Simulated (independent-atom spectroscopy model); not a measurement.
Simulated ion backscattering from a thin film (Rutherford cross sections with L'Ecuyer screening, mean atomic weights, no energy loss or resonances); ideal resolution, and atoms about as light as the ion give no peak. Conditions: 2.3 MeV ⁴He ions, scattering angle 120°.

Question: Every element of the compound shows at least one peak. Which elements are present, and in what ratio?

```
energy (keV)  relative intensity
        1066                22.8
        1789                51.1
        1854               100.0
```

In this model the signal per atom, relative to the largest, is 0.0887 for the peak at 1066, 0.715 for the peak at 1789, 1.00 for the peak at 1854.

Answer: Ti₅Fe₇O₁₈. Assignments: 1066 O, 1789 Ti, 1854 Fe. Intensity over signal per atom gives O 22.8/0.0887 ≈ 260, Ti 51.1/0.715 ≈ 71, Fe 100.0/1.00 ≈ 100, in the ratio 18 : 5 : 7.
